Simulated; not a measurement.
MgCl$_{2}$ (R-3m), relaxed with PBE (plane waves, PAW): a = 3.6754 Å, b = 3.6754 Å, c = 20.3448 Å, α = 90.00°, β = 90.00°, γ = 120.00°.

| Item | Value |
|---|---|
| gap (eV) | 5.66 |
| ΔH_f (eV/atom) | -1.87 |

Problem. The same phase is relaxed and computed with r²SCAN in the same code. What are the cell and these values now?

Solution. a = b = 3.6429 Å, c = 18.2534 Å, α = β = 90.00°, γ = 120.00°.

- gap (eV) = 6.47
- ΔH_f (eV/atom) = -2.09

Relaxed far from the usual cell of the phase: MgCl2, R-3m (Mg on 3a, Cl on 6c) with PBE. Standing as an ambient phase not checked: MgCl2, R-3m (Mg on 3a, Cl on 6c). Weakly bound layers, chains or molecules computed without a dispersion correction, so cells and soft constants are ill determined: MgCl2, R-3m (Mg on 3a, Cl on 6c) with PBE; MgCl2, R-3m (Mg on 3a, Cl on 6c) with r²SCAN. All cells were relaxed under the symmetry of their starts (and spin orders); stability against distortions was not tested throughout.

Potentials: the later of the program's two PAW sets.

The program is a plane-wave DFT code.

Formation energies count from the lowest solids of the elements computed at the same level, not from gases.
